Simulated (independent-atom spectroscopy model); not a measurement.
## X-ray reflectivity of B₄C / SiC

Simulated: specular X-ray reflectivity by Parratt recursion with Névot-Croce roughness and Henke factors; no beam divergence or background; θ is the grazing angle of incidence, not 2θ. Photon energy 6930.3 eV; layers from the top.

| layer | density (g/cm³) | thickness (nm) | roughness of its top (nm) |
| --- | --- | --- | --- |
| B₄C | 2.32 | 2.63 | 0.32 |
| SiC | 3.21 | substrate | 0.81 |

```csv
θ (°),log₁₀ R
0.1,0.00
0.15,-0.01
0.2,-0.01
0.25,-0.02
0.3,-0.10
0.35,-1.00
0.4,-1.46
0.45,-1.81
0.5,-2.10
0.55,-2.37
0.6,-2.62
0.65,-2.85
0.7,-3.07
0.75,-3.28
0.8,-3.47
0.85,-3.65
0.9,-3.80
0.95,-3.93
1,-4.03
1.05,-4.10
1.1,-4.15
1.15,-4.19
1.2,-4.23
1.25,-4.26
1.3,-4.29
1.35,-4.33
1.4,-4.36
1.45,-4.40
1.5,-4.44
1.55,-4.49
1.6,-4.53
1.65,-4.58
1.7,-4.64
1.75,-4.69
1.8,-4.75
1.85,-4.81
1.9,-4.87
1.95,-4.94
2,-5.00
2.05,-5.06
```

The reflectivity stays below one half from 0.35° on. Away from its ends the grid shows no minima deeper than 0.02 in log₁₀ R, and log₁₀ R is -5.1 at 2.05°.
